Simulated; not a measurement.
The relaxed structure here is a generated cell of W: the first start was made by placing the elements on the sites of a structure type, and the end was not matched to a known phase here, so it may be hypothetical. Known forms of W include space group No. 229.

One stationary structure of W. Computed with PBE (plane waves to 420 eV, PAW, scalar-relativistic).

```xyz
2
Lattice="0.0000 2.2148 4.9865 1.5391 0.0000 4.9865 1.5391 2.2148 0.0000" Properties=species:S:1:pos:R:3 pbc="T T T"
W      1.5391     2.2148     1.3292
W      1.5391     2.2148     8.6438
```

Question: Find the space group and the Wyckoff positions (tolerance 0.01 Å).

Answer: Space group Fmmm (No. 69); a = 3.078 Å, b = 4.430 Å, c = 9.973 Å, α = β = γ = 90.00°

| atom | site | symmetry | x | y | z |
|---|---|---|---|---|---|
| W | 8i | mm2 | 0.0000 | 0.0000 | 0.1333 |

Question: Give the shortest distances between elements (the closest pairs, up to four, under 3.6 Å).

Answer: W–W 2.66 Å.

| Item | Value |
|---|---|
| Volume per atom | 17.00 Å³ |
| Density | 17.96 g/cm³ |
| Band gap | no gap (metallic) |
| Density of states at the Fermi level | about 0.75 states/eV/atom (0.05 eV Fermi–Dirac broadening, 19×19×19 k-mesh) |

No spin polarisation in the result.

The run could not lower the symmetry of its start; a shaken copy of this end point relaxes with PBE to Im-3m (No. 229), 0.74 eV/atom lower.
